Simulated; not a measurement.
## BiAsS: balancing the decomposition

Computed with DFT PBE, scalar-relativistic, plane waves, PAW. Settings: cutoff 420 eV, Γ-centred meshes spaced at most about 0.3 Å⁻¹, and about 0.25 Å⁻¹ or finer for metals (2π included), Gaussian smearing. No spin polarisation.

The zero of energy is the elements' standard structures at the same level; no fitted shifts are applied.

All energies are static (0 K, no zero-point motion). Weakly bound directions are ill-defined at this level, which has no dispersion term (Bi2S3 Pnma). These runs have no spin–orbit coupling, which can matter for Bi. The reference forms of As and S are held partly by dispersion forces, which this level lacks.

A trial structure of BiAsS (reached from: random cell; relaxed: space group P4/nmm (No. 129), a = 5.479 Å, c = 5.233 Å) has a formation energy of 0.116 eV/atom. At its composition the lowest mixture among the elements and 10 reference phases computed alike (others may be missing) consists of these:

```
       phase             source  ΔE_f (eV/atom)
  Bi (solid)            element          -0.002
  As (solid)            element          -0.001
Bi2S3 (Pnma)  Materials Project          -0.362
```

The lowest database cells of Bi (-0.002) and As (-0.001) lie slightly below the reference, hence the non-zero entries.

Q: Write the balanced decomposition and find its energy per atom, per formula unit and per mole of formula units.

A: Balancing Bi, As and S gives 3 BiAsS → Bi + 3 As + Bi2S3. The left side holds 9 atoms, and the products take 1/9 (Bi), 3/9 (As) and 5/9 (Bi2S3) of them. The mixture therefore lies at 1/9 × (-0.002) + 3/9 × (-0.001) + 5/9 × (-0.362) = -0.202 eV/atom. The reaction energy is -0.202 − (0.116) = -0.318 eV/atom. Times 3 atoms that is -0.954 eV per BiAsS, and times 96.485 it is -92 kJ per mole of BiAsS. Decomposition is downhill, so the trial structure is unstable against this mixture.
